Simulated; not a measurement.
Unnamed-code input:

Unnamed-code input:
```yaml
crystal:
  lattice:
    - [6.1816861865, 0.0, 0.0]
    - [0.0, 3.665428943, 0.0]
    - [0.0, 0.0, 7.013276353]
  atoms:
    - { symbol: Ta, position: [0.5168720724, 0.25, 0.8234401827] }
    - { symbol: Ta, position: [0.4831279276, 0.75, 0.1765598173] }
    - { symbol: Ta, position: [0.9831279276, 0.75, 0.3234401827] }
    - { symbol: Ta, position: [0.0168720724, 0.25, 0.6765598173] }
    - { symbol: Si, position: [0.7822759631, 0.25, 0.1151054305] }
    - { symbol: Si, position: [0.2177240369, 0.75, 0.8848945695] }
    - { symbol: Si, position: [0.7177240369, 0.75, 0.6151054305] }
    - { symbol: Si, position: [0.2822759631, 0.25, 0.3848945695] }
    - { symbol: Ni, position: [0.6553759351, 0.25, 0.4301669575] }
    - { symbol: Ni, position: [0.3446240649, 0.75, 0.5698330425] }
    - { symbol: Ni, position: [0.8446240649, 0.75, 0.9301669575] }
    - { symbol: Ni, position: [0.1553759351, 0.25, 0.0698330425] }
kpoints:
  mp_grid: { grid: [7, 11, 6] }
hamiltonian:
  xc: r2scan
  pseudopotentials: { kind: paw }
scf:
  occupations: { method: gaussian, width: 0.05 }
relax:
  f_tol: 0.01
  max_steps: 60
  cell: { stress_tol: 0.015 }
output: { eigenvalues: true }
```

Output (shortened):

```
Relaxation: its limit of steps is 60 (relax.max_steps)
Pseudopotentials: kind: paw
Pseudopotential: Ta, paw, valence charge 13
Pseudopotential: Si, paw, valence charge 4
Pseudopotential: Ni, paw, valence charge 18
Functional definition: r2SCAN
Crystal: 12 atoms, lattice volume = 158.911 Å³
Basis set: ecut = 500 eV, 4043 PW (Γ), exchange–correlation on 192×108×216 points (64 copies of the dense FFT grid, shifted against one another)
Bands: 84, of which v1, the nominal top of the filled ones, is band 70 counted from 1 (69 counted from 0)
Symmetry: 8 space group operations
Space group: Pnma (ITA 62), of the structure as read, at distance tolerance 5.4e-5 Å
k-points: 96 of 462
PAW frozen core: Ta, regenerated for the run's functional
PAW frozen core: Si, regenerated for the run's functional
PAW frozen core: Ni, regenerated for the run's functional
Initial wavefunctions: pseudopotential atomic-orbital guess
Eigensolver: davidson
Functional: x = r2scan, c = r2scan; τ floored in thin density (d = 2e-4 eV/Å³)
all-band conjugate gradients solve this SCF's bands
SCF 1 converged in 9 iterations: F = -65723.286085 eV  dr2 = 8.52e-9
relax step   1: F+E_penalty+E_count = -65723.28608495 eV  Δ(F+E_penalty+E_count) = +0.000e0 eV  max|allowed force component| = 1.831e-2 eV/Å  Δτ_max = 0.0000 Å  P = +0.022 GPa  Ω = 158.911 Å³  (9 SCF iters, dr2 threshold 1.00e-7 eV, accepted)
density extrapolation: transplant  |δρ|_rms = 3.568e-2 e/Å³  SAD shift = 2.042e-2 e/Å³
Crystal: 12 atoms, lattice volume = 158.951 Å³
Initial density: handed on by an earlier stage of this run
Initial wavefunctions: those handed on with the density
SCF 2 converged in 8 iterations: F = -65723.286443 eV  dr2 = 4.57e-9
relax step   2: F+E_penalty+E_count = -65723.28644330 eV  Δ(F+E_penalty+E_count) = -3.583e-4 eV  max|allowed force component| = 1.563e-2 eV/Å  Δτ_max = 0.0027 Å  P = -0.042 GPa  Ω = 158.951 Å³  energy of the carried Pulay correction = -2.126e-5 eV  (8 SCF …
density extrapolation: transplant  |δρ|_rms = 3.568e-2 e/Å³  SAD shift = 5.707e-2 e/Å³
Crystal: 12 atoms, lattice volume = 158.888 Å³
Basis set: ecut = 500 eV, 4031 PW (Γ), exchange–correlation on 192×108×216 points (64 copies of the dense FFT grid, shifted against one another)
SCF 3 converged in 8 iterations: F = -65723.286796 eV  dr2 = 2.14e-9
relax step   3: F+E_penalty+E_count = -65723.28679626 eV  Δ(F+E_penalty+E_count) = -3.530e-4 eV  max|allowed force component| = 9.481e-3 eV/Å  Δτ_max = 0.0076 Å  P = +0.056 GPa  Ω = 158.888 Å³  energy of the carried Pulay correction = +1.203e-5 eV  (8 SCF …
density extrapolation: transplant  |δρ|_rms = 3.571e-2 e/Å³  SAD shift = 6.399e-3 e/Å³
Crystal: 12 atoms, lattice volume = 158.931 Å³
Basis set: ecut = 500 eV, 4051 PW (Γ), exchange–correlation on 192×108×216 points (64 copies of the dense FFT grid, shifted against one another)
SCF 4 converged in 6 iterations: F = -65723.286815 eV  dr2 = 4.64e-8
relax step   4: F+E_penalty+E_count = -65723.28681490 eV  Δ(F+E_penalty+E_count) = -1.864e-5 eV  max|allowed force component| = 4.222e-3 eV/Å  Δτ_max = 0.0009 Å  P = -0.011 GPa  Ω = 158.931 Å³  energy of the carried Pulay correction = -1.066e-5 eV  (6 SCF …
density extrapolation: transplant  |δρ|_rms = 3.570e-2 e/Å³  SAD shift = 1.891e-3 e/Å³
Crystal: 12 atoms, lattice volume = 158.927 Å³
SCF 5 converged in 7 iterations: F = -65723.286830 eV  dr2 = 6.49e-10
relax step   5: F+E_penalty+E_count = -65723.28682965 eV  Δ(F+E_penalty+E_count) = -1.474e-5 eV  max|allowed force component| = 8.529e-4 eV/Å  Δτ_max = 0.0005 Å  P = -0.005 GPa  Ω = 158.927 Å³  energy of the carried Pulay correction = -8.461e-6 eV  (7 SCF …
Crystal: 12 atoms, lattice volume = 158.927 Å³
Initial wavefunctions: pseudopotential atomic-orbital guess (no wavefunctions were taken with the density)
SCF 6 converged in 5 iterations: F = -65723.286832 eV  dr2 = 1.05e-11
relax step   6: F+E_penalty+E_count = -65723.28683166 eV  Δ(F+E_penalty+E_count) = -2.014e-6 eV  max|allowed force component| = 8.557e-4 eV/Å  Δτ_max = 0.0000 Å  P = -0.005 GPa  Ω = 158.927 Å³  stress off target by 6.96e-3 GPa  SCF on the basis re-selected at …
SCF converged after 5 iterations
Stability not checked: this state was not tested for a lower state beside it, because too few of the mixer's solves of this state at the end of the SCF gave a …
Free energy (F): -65723.286832 eV
Harris-Foulkes:  -65723.286832 eV  (|F-HF|=1.46e-11)
Internal energy: -65723.278373 eV  (E = F + TS)
E sigma→0 (E₀):  -65723.282602 eV
Entropy (-TS):   -0.008458 eV (-0.705 meV/atom)
Fermi energy:    17.620238 eV
--- Per-component energies (eV) ---
  E_band       = -1685.631329
  E_kinetic    = 2786.538127
  E_local      = -19572.059489  (includes V_loc(G=0)·N_el)
  E_nonlocal   = 2710.079814
  E_hartree    = 8306.326730
  E_xc         = -1354.113661
  E_vxc        = -1579.082050  (∫ρ·V_xc dr)
  E_paw        = -42345.671612  (= ΣΔE_a)
  E_vpaw       = -2733.053544  (= ΣTr[D̂ρ^β])
  E_aug_tail   = 0.001295  (compensation charges beyond the density's cutoff)
  E_vtau       = 89.291084  (kinetic-family band-sum trace: ∫τ·v_τ [+ j·A + Jᵃ·Aᵃ] dr)
  E_ewald      = -16249.848449
  E_core_change = -4.531127  (= ΣΔE_core)
  E_smearing   = -0.008458  (= −TS)
  E_closure    = 0.000000  (closes the sum)
  Σ components = -65723.286832   (vs F -65723.286832, Δ=0.00e0)
--- Forces (eV/Å), atoms counted from 1 ---
  atom   1  Ta     0.00027343     0.00000000    -0.00042350
  atom   2  Ta    -0.00027343     0.00000000     0.00042350
  atom   3  Ta    -0.00027343     0.00000000    -0.00042350
  atom   4  Ta     0.00027343     0.00000000     0.00042350
  atom   5  Si     0.00085565     0.00000000     0.00061852
  atom   6  Si    -0.00085565     0.00000000    -0.00061852
  atom   7  Si    -0.00085565     0.00000000     0.00061852
  atom   8  Si     0.00085565     0.00000000    -0.00061852
  atom   9  Ni    -0.00030091     0.00000000    -0.00002534
  atom  10  Ni     0.00030091     0.00000000     0.00002534
  atom  11  Ni     0.00030091     0.00000000    -0.00002534
  atom  12  Ni    -0.00030091     0.00000000     0.00002534
  max |Σ_I F_I| component: 6.51e-18 eV/Å
--- Stress (GPa, compression-positive) ---
       -0.006963       0.000000       0.000000
        0.000000      -0.000605       0.000000
        0.000000       0.000000      -0.006667
  P = ⅓ Tr σ = -0.0047 GPa (-0.047 kbar)
  The stress holds the Pulay correction. Without it, at fixed plane waves, as pw.x and ABINIT print it: P = -0.0885 GPa
  The stress includes an estimate of the error left by incomplete SCF convergence (largest component  0.0000 GPa …
--- Band table (eV; the first three rows and the last of 96) ---
  k-point 0: bands = ["-89.6581", "-89.6581", "-89.6564", "-89.6563", "-52.2432", "-52.2330", "-52.2228", "-52.2122", "-48.6706", "-48.6706", "-48.6702", "-48.6700", "-48.5587", "-48.5586", "-48.5483", "-48.5483", "-48.5262", "-48.5260", "-48.5128", …
  k-point 1: bands = ["-89.6581", "-89.6581", "-89.6564", "-89.6563", "-52.2427", "-52.2343", "-52.2215", "-52.2127", "-48.6706", "-48.6706", "-48.6702", "-48.6700", "-48.5587", "-48.5586", "-48.5483", "-48.5483", "-48.5262", "-48.5260", "-48.5128", …
  k-point 2: bands = ["-89.6581", "-89.6581", "-89.6564", "-89.6563", "-52.2414", "-52.2368", "-52.2189", "-52.2140", "-48.6706", "-48.6706", "-48.6701", "-48.6701", "-48.5587", "-48.5586", "-48.5483", "-48.5483", "-48.5261", "-48.5260", "-48.5128", …
  k-point 95: bands = ["-89.6574", "-89.6574", "-89.6571", "-89.6571", "-52.2278", "-52.2278", "-52.2240", "-52.2240", "-48.6704", "-48.6704", "-48.6703", "-48.6703", "-48.5564", "-48.5564", "-48.5550", "-48.5550", "-48.5190", "-48.5190", "-48.5172", …
  band table: 84 of 84 bands, residual norms ≤ 1.0e-3 eV
--- Relaxed structure (5 steps of the walk, 5 accepted, 1 SCFs on fresh bases) ---
  F+E_penalty+E_count = -65723.28683166 eV   max|allowed force component| = 8.557e-4 eV/Å   (the final SCF, on the basis selected at the relaxed cell)
to start a new deck from the relaxed geometry:
  cell:  # Å, volume = 158.9267 Å³
    - [6.180834298579831, 0.0, 0.0]
    - [0.0, 3.6677643852801385, 0.0]
    - [0.0, 0.0, 7.01049079035438]
  atoms:
    - { symbol: Ta, position: [0.5161357077312444, 0.24999999999999997, 0.8230711729472161] }
    - { symbol: Ta, position: [0.4838642922687556, 0.7499999999999999, 0.17692882705278362] }
    - { symbol: Ta, position: [0.9838642922687557, 0.7499999999999999, 0.3230711729472164] }
    - { symbol: Ta, position: [0.016135707731244377, 0.24999999999999997, 0.6769288270527838] }
    - { symbol: Si, position: [0.7831180043137663, 0.24999999999999997, 0.11420556260858271] }
    - { symbol: Si, position: [0.21688199568623348, 0.7499999999999999, 0.8857944373914172] }
    - { symbol: Si, position: [0.7168819956862336, 0.7499999999999999, 0.6142055626085826] }
    - { symbol: Si, position: [0.28311800431376655, 0.24999999999999997, 0.38579443739141733] }
    - { symbol: Ni, position: [0.6565974363145026, 0.24999999999999997, 0.42934274435929637] }
    - { symbol: Ni, position: [0.34340256368549743, 0.7499999999999999, 0.5706572556407036] }
    - { symbol: Ni, position: [0.8434025636854973, 0.7499999999999999, 0.9293427443592964] }
    - { symbol: Ni, position: [0.15659743631450262, 0.24999999999999997, 0.07065725564070355] }
```

Cost: roughly 13 core-minutes on shared cores.

The workflow started from a Materials Project entry (that database holds measured and hypothetical structures alike); the Crystallography Open Database copy checked does not list it. Whether it is the stable phase at ambient conditions was not checked. The cell was relaxed with r²SCAN under the symmetry of its start; whether a distortion lowers the energy is not shown. The run is not spin-polarised. Spin–orbit coupling is left out wherever it is not named.

Potentials: the later of the program's two PAW sets.

The unnamed code is a plane-wave DFT program.
